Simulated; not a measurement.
The computed numbers are results of PBEsol, scalar-relativistic (no spin polarisation) in a plane-wave PAW code at 600 eV, 8×8×6 k-mesh, Gaussian smearing of 0.05 eV; PAW files: the program's generated set soft_2.

A compound XC has these computed properties.

| Quantity | Value |
| --- | --- |
| Space group | P6_3/mmc (No. 194) at a tolerance of 0.01 Å |
| Conventional cell | a = 4.384 Å, b = 4.384 Å, c = 5.975 Å, α = 90.00°, β = 90.00°, γ = 120.00° |
| Volume | 24.87 Å³/atom |
| Band gap | zero (metallic) |
| Density of states at the Fermi level | 0.66 states/(eV·atom) |
| f electrons (orthogonalised atomic orbitals) | X 0.48 |
| Formation energy from the elements (0 K, uncorrected) | 0.60 eV/atom (unstable against the elements) |
| Bulk modulus (Birch–Murnaghan) | 70 GPa |
| Pressure derivative B0′ | 2.8 |

Sites: X on 2c, C on 2d.

Question: Which element is X?
A. Fr
B. Th
C. Ac
D. Ra

Answer: C. X is Ac, so the compound is AcC.

The start was a prototype's sites filled with these elements, not a measured cell.

No spin–orbit coupling, a notable omission for heavy elements.

Wall times with 4 atoms in the input, where recorded: PBEsol fixed-volume relaxation (4 runs), 25 to 31 s each; PBEsol single point, 34 s. They ran on 4 threads (processor not recorded). Each time covers all that its run computed. The program was a development build.
